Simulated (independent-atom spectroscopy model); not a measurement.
**X-ray reflectivity of LiF / TaN / NiO / Al₂O₃**

Model calculation of the specular X-ray reflectivity by Parratt recursion with Névot-Croce roughness and Henke factors; no beam divergence or background; θ is the grazing angle of incidence, not 2θ. Photon energy 8047.8 eV; layers from the top.

| layer | density (g/cm³) | thickness (nm) | roughness of its top (nm) |
| --- | --- | --- | --- |
| LiF | 2.25 | 47.9 | 0.62 |
| TaN | 12.98 | 6.12 | 0.72 |
| NiO | 6.3 | 46.8 | 0.98 |
| Al₂O₃ | 3.95 | substrate | 0.76 |

(θ (°), log₁₀ R): (0.060, 0.00), (0.070, 0.00), (0.080, 0.00), (0.090, 0.00), (0.100, 0.00), (0.110, 0.00), (0.120, 0.00), (0.130, 0.00), (0.140, 0.00), (0.150, 0.00), (0.160, 0.00), (0.170, -0.01), (0.180, -0.01), (0.190, -0.01), (0.200, -0.01), (0.210, -0.02), (0.220, -0.08), (0.230, -0.15), (0.240, -0.04), (0.250, -0.05), (0.260, -0.08), (0.270, -0.12), (0.280, -0.09), (0.290, -0.07), (0.300, -0.06), (0.310, -0.08), (0.320, -0.11), (0.330, -0.14), (0.340, -0.14), (0.350, -0.18), (0.360, -0.16), (0.370, -0.20), (0.380, -0.31), (0.390, -0.35), (0.400, -0.36), (0.410, -0.39), (0.420, -0.43), (0.430, -0.44), (0.440, -0.43), (0.450, -0.45)

The reflectivity stays below one half from 0.38° on. Away from its ends the grid shows 2 minima deeper than 0.02 in log₁₀ R, and log₁₀ R is -0.5 at 0.45°.
